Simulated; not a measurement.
SiGeC₂:
```cif
data_C2GeSi
_chemical_formula_sum 'Si1 C2 Ge1'
_space_group_name_H-M_alt 'P-4m2'
_space_group_IT_number 115
_space_group_name_Hall 'P -4 -2'
_cell_length_a 3.15602
_cell_length_b 3.15602
_cell_length_c 4.45312
_cell_angle_alpha 90.000
_cell_angle_beta 90.000
_cell_angle_gamma 90.000
loop_
_atom_site_label
_atom_site_type_symbol
_atom_site_symmetry_multiplicity
_atom_site_Wyckoff_symbol
_atom_site_fract_x
_atom_site_fract_y
_atom_site_fract_z
_atom_site_occupancy
Si1 Si 1 a 0.00000 0.00000 0.00000 1
C1 C 2 g 0.50000 0.00000 0.23635 1
Ge1 Ge 1 c 0.50000 0.50000 0.50000 1
```

Relaxed with PBEsol.

Which orbitals make up the states near the band edges in plane-wave PAW PBEsol?

Top 1 eV of the valence band: C 2p 81 %, Ge 4p 10 %. Bottom 1 eV of the conduction band: C 2s 28 %, Si 3p 26 %, Ge 4p 23 %, C 2p 8 %, outside the projected shells 14 %. Projections are on Löwdin-orthogonalised atomic valence shells; empty p or d shells of many metals are not among them.

Tabulate the density of states.

States/eV per cell of 4 atoms, in 0.25 eV bins, energy from the valence-band maximum.

| E (eV) | total | C 2p | Ge 4p | Si 3p |
|---|---|---|---|---|
| -7.85 | 2.48 | 1.05 | 0.17 | 0.21 |
| -7.60 | 1.69 | 0.71 | 0.14 | 0.15 |
| -7.35 | 1.31 | 0.56 | 0.12 | 0.11 |
| -7.10 | 1.02 | 0.43 | 0.10 | 0.10 |
| -6.85 | 0.82 | 0.35 | 0.08 | 0.08 |
| -6.60 | 0.68 | 0.29 | 0.06 | 0.07 |
| -6.35 | 0.63 | 0.28 | 0.06 | 0.07 |
| -6.10 | 0.63 | 0.28 | 0.05 | 0.08 |
| -5.85 | 0.61 | 0.28 | 0.05 | 0.08 |
| -5.60 | 0.87 | 0.43 | 0.11 | 0.14 |
| -5.35 | 1.46 | 0.76 | 0.23 | 0.26 |
| -5.10 | 1.20 | 0.63 | 0.19 | 0.21 |
| -4.85 | 1.42 | 0.76 | 0.24 | 0.22 |
| -4.60 | 1.54 | 0.84 | 0.26 | 0.24 |
| -4.35 | 1.44 | 0.80 | 0.23 | 0.22 |
| -4.10 | 1.50 | 0.85 | 0.24 | 0.24 |
| -3.85 | 1.94 | 1.13 | 0.29 | 0.33 |
| -3.60 | 1.87 | 1.11 | 0.27 | 0.32 |
| -3.35 | 2.24 | 1.37 | 0.34 | 0.37 |
| -3.10 | 2.07 | 1.29 | 0.32 | 0.32 |
| -2.85 | 2.22 | 1.42 | 0.32 | 0.34 |
| -2.60 | 2.19 | 1.43 | 0.30 | 0.33 |
| -2.35 | 2.00 | 1.34 | 0.27 | 0.28 |
| -2.10 | 1.95 | 1.34 | 0.27 | 0.24 |
| -1.85 | 1.99 | 1.41 | 0.28 | 0.21 |
| -1.60 | 1.82 | 1.32 | 0.27 | 0.15 |
| -1.35 | 1.69 | 1.25 | 0.25 | 0.11 |
| -1.10 | 1.75 | 1.34 | 0.24 | 0.10 |
| -0.85 | 1.13 | 0.90 | 0.13 | 0.06 |
| -0.60 | 0.85 | 0.69 | 0.08 | 0.04 |
| -0.35 | 0.55 | 0.46 | 0.04 | 0.02 |
| -0.10 | 0.12 | 0.11 | 0.01 | 0.00 |
| 0.15 | 0.00 | 0.00 | 0.00 | 0.00 |
| 0.40 | 0.00 | 0.00 | 0.00 | 0.00 |
| 0.65 | 0.00 | 0.00 | 0.00 | 0.00 |
| 0.90 | 0.00 | 0.00 | 0.00 | 0.00 |
| 1.15 | 0.00 | 0.00 | 0.00 | 0.00 |
| 1.40 | 0.00 | 0.00 | 0.00 | 0.00 |
| 1.65 | 0.05 | 0.00 | 0.01 | 0.01 |
| 1.90 | 0.15 | 0.01 | 0.03 | 0.04 |
| 2.15 | 0.24 | 0.02 | 0.05 | 0.06 |
| 2.40 | 0.33 | 0.03 | 0.07 | 0.08 |
| 2.65 | 0.41 | 0.05 | 0.09 | 0.10 |
| 2.90 | 0.49 | 0.07 | 0.10 | 0.12 |
| 3.15 | 0.62 | 0.10 | 0.13 | 0.15 |
| 3.40 | 0.75 | 0.13 | 0.15 | 0.18 |
| 3.65 | 0.87 | 0.17 | 0.16 | 0.20 |
| 3.90 | 1.06 | 0.22 | 0.19 | 0.23 |
| 4.15 | 1.39 | 0.30 | 0.23 | 0.28 |
| 4.40 | 1.98 | 0.44 | 0.31 | 0.38 |
| 4.65 | 2.19 | 0.54 | 0.31 | 0.41 |
| 4.90 | 2.53 | 0.60 | 0.37 | 0.45 |
| 5.15 | 2.21 | 0.47 | 0.35 | 0.32 |
| 5.40 | 1.43 | 0.31 | 0.24 | 0.16 |
| 5.65 | 1.22 | 0.29 | 0.18 | 0.11 |
| 5.90 | 0.89 | 0.24 | 0.09 | 0.06 |
| 6.15 | 1.28 | 0.31 | 0.17 | 0.13 |

The start of the workflow was typed in or built on a structure type; neither database checked (COD, Materials Project) lists it. Whether it is the stable phase at ambient conditions was not checked. Symmetry was held in the PBEsol relaxation; of distortions, only those at the zone centre were tested. Scalar-relativistic: spin–orbit coupling is off unless named, which matters more the heavier the elements.

Potentials: the earlier of the program's two PAW sets. The files were generated under PBE; for other functionals the program regenerates the frozen cores, and for LDA and PBEsol the local potential too.
